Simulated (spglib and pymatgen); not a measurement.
Pb in P6₃/mmc

```cif
data_Pb2
_chemical_formula_sum 'Pb2'
_space_group_name_H-M_alt 'P63/mmc'
_space_group_IT_number 194
_space_group_name_Hall '-P 6c 2c'
_cell_length_a 3.47159
_cell_length_b 3.47159
_cell_length_c 5.99739
_cell_angle_alpha 90.000
_cell_angle_beta 90.000
_cell_angle_gamma 120.000
loop_
_atom_site_label
_atom_site_type_symbol
_atom_site_symmetry_multiplicity
_atom_site_Wyckoff_symbol
_atom_site_fract_x
_atom_site_fract_y
_atom_site_fract_z
_atom_site_occupancy
Pb1 Pb 2 c 0.33333 0.66667 0.25000 1
```

Task: How many optical modes are there at Γ, of which symmetry, and which show in IR and Raman spectra?

Result: Point group 6/mmm, 2 atoms in the primitive cell, 6 modes. Γ = B1g + E2g + A2u + E1u. Acoustic: A2u + E1u. IR active: none. Raman active: E2g. Silent: B1g. (Labels as in phonopy's character tables, standard setting.)

Coordinates from mp-20745 of the Materials Project (computed, not measured). Analysis: spglib and pymatgen, 0.01 Å.
